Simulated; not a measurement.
In DFT-LDA with PAW potentials, Be2B in the fluorite or antifluorite type structure (Fm-3m) relaxes to a = 4.506 Å. B has 8 nearest neighbours from 1.95 Å (cubic). Against the elements it lies at 0.044 eV/atom, with no fitted shifts.

Electronic character: metallic (no gap).

An equation-of-state fit gives a bulk modulus of 156 GPa. The relaxed-ion elastic constants in GPa are C11 = 280, C12 = 93.5, C44 = 144. The elastic constants imply a Debye temperature near 1270 K. The phonon dispersion is stable (no imaginary branch). The highest mode at Γ lies at 721 cm⁻¹.

The workflow started from an entry of the Crystallography Open Database (COD). Whether it is the stable phase at ambient conditions was not checked. The cell was relaxed with LDA under the symmetry of its start. As this level gives no gap, shear constants depend on the k-mesh and smearing (Fermi–Dirac, 0.1 eV here). As this level gives no gap, phonon frequencies hold no LO–TO term and depend on the k-mesh and smearing (Fermi–Dirac, 0.1 eV here). The references are the lowest solids computed at this level, not always the standard phases.

Potentials: the later of the program's two PAW sets.
